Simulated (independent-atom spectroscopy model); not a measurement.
X-ray reflectivity of Sn / GaN / Si

Model calculation of the specular X-ray reflectivity by Parratt recursion with Névot-Croce roughness and Henke factors; no beam divergence or background; θ is the grazing angle of incidence, not 2θ. Photon energy 10000 eV; layers from the top.

| layer | density (g/cm³) | thickness (nm) | roughness of its top (nm) |
| --- | --- | --- | --- |
| Sn | 6.74 | 53.7 | 0.15 |
| GaN | 5.9 | 1.6 | 0.53 |
| Si | 2.33 | substrate | 0.3 |

(θ (°), log₁₀ R): (0.060, -0.01), (0.070, -0.02), (0.080, -0.02), (0.090, -0.02), (0.100, -0.03), (0.110, -0.03), (0.120, -0.03), (0.130, -0.03), (0.140, -0.04), (0.150, -0.04), (0.160, -0.05), (0.170, -0.05), (0.180, -0.06), (0.190, -0.06), (0.200, -0.07), (0.210, -0.08), (0.220, -0.08), (0.230, -0.10), (0.240, -0.11), (0.250, -0.13), (0.260, -0.16), (0.270, -0.22), (0.280, -0.36), (0.290, -0.52), (0.300, -0.70), (0.310, -0.87), (0.320, -0.86), (0.330, -1.03), (0.340, -1.27), (0.350, -1.18), (0.360, -1.17), (0.370, -1.37), (0.380, -1.63), (0.390, -1.52), (0.400, -1.42), (0.410, -1.52), (0.420, -1.80), (0.430, -1.93), (0.440, -1.75), (0.450, -1.67), (0.460, -1.78), (0.470, -2.06), (0.480, -2.20), (0.490, -2.02), (0.500, -1.90), (0.510, -1.96), (0.520, -2.19), (0.530, -2.43), (0.540, -2.32), (0.550, -2.14)

The reflectivity stays below one half from 0.28° on. Away from its ends the grid shows 5 minima deeper than 0.02 in log₁₀ R, and log₁₀ R is -2.1 at 0.55°.
